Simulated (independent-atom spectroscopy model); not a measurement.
Calculated for a thin film: kinematic factor at the mean atomic weight, Rutherford cross section in the laboratory frame with L'Ecuyer screening, area = atoms × cross section. Energy loss, isotope splitting and nuclear resonances are left out, resolution is ideal, and atoms about as light as the ion give no peak. Conditions: 2 MeV ⁴He ions, scattering angle 165°.

Problem. Which composition gives this spectrum?

```tsv
energy (keV)	relative intensity
1621	23.6
1820	100.0
```

In this model the signal per atom, relative to the largest, is 0.236 for the peak at 1621, 1.00 for the peak at 1820.

A. Er₂As
B. Er₃As
C. ErAs₂
D. ErAs

Solution. D. Assignments: 1621 As, 1820 Er. Intensity over signal per atom gives As 23.6/0.236 ≈ 100, Er 100.0/1.00 ≈ 100, in the ratio 1 : 1.
